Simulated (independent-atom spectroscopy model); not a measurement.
## Ion backscattering of FeSiCu₂S₄

Material: FeSiCu₂S₄, density 3.893 g/cm³ (from a DFT-relaxed cell). Simulated ion backscattering from a thin film (Rutherford cross sections with L'Ecuyer screening, mean atomic weights, no energy loss or resonances); ideal resolution, and atoms about as light as the ion give no peak.

Input settings:

```yaml
task: "rbs"
elements: ["Fe", "Si", "Cu", "S"]
counts: [1, 1, 2, 4]
density: 3.893   # g/cm^3
ion: "He"
ion_energy: 1.5   # MeV
scattering_angle: 170   # deg
```

Conditions: 1.5 MeV ⁴He ions, scattering angle 170°.

```csv
energy (keV),assignment,relative intensity,kinematic factor,cross section (b/sr)
849,Si,11.3,0.5657,0.439
911,S,59.7,0.6076,0.579
1128,Fe,40.1,0.7520,1.56
1168,Cu,100.0,0.7785,1.94
```

Question: How do the shares of the listed intensity compare with the atomic fractions?

Answer: Cu: 47.4 % of the intensity, 25.0 % of the atoms; S: 28.3 % of the intensity, 50.0 % of the atoms; Fe: 19.0 % of the intensity, 12.5 % of the atoms; Si: 5.4 % of the intensity, 12.5 % of the atoms. The Rutherford cross section grows roughly as Z².
